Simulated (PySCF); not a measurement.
**C4H6ClF (SMILES C/C(F)=C(\C)Cl): values from several kinds of calculation**

```csv
quantity,value,level,conditions
dipole moment,2.82 D,"PBE/def2-TZVP, PySCF",[1]
dipole moment,3.00 D,"PBE0/def2-TZVP, PySCF",[1]
highest occupied level,-5.60 eV,"PBE/def2-TZVP, PySCF",[1]
highest occupied level,-6.79 eV,"PBE0/def2-TZVP, PySCF",[1]
mean static polarisability,65.5 bohr³,"PBE/def2-TZVP, PySCF",[1]
mean static polarisability,63.4 bohr³,"PBE0/def2-TZVP, PySCF",[1]
orbital gap,4.86 eV,"PBE/def2-TZVP, PySCF",[1]
orbital gap,7.02 eV,"PBE0/def2-TZVP, PySCF",[1]
```

[1] gas phase, geometry PBE-D3(BJ)/def2-SVP.

Each value carries the errors of the level beside it; levels differ from row to row.
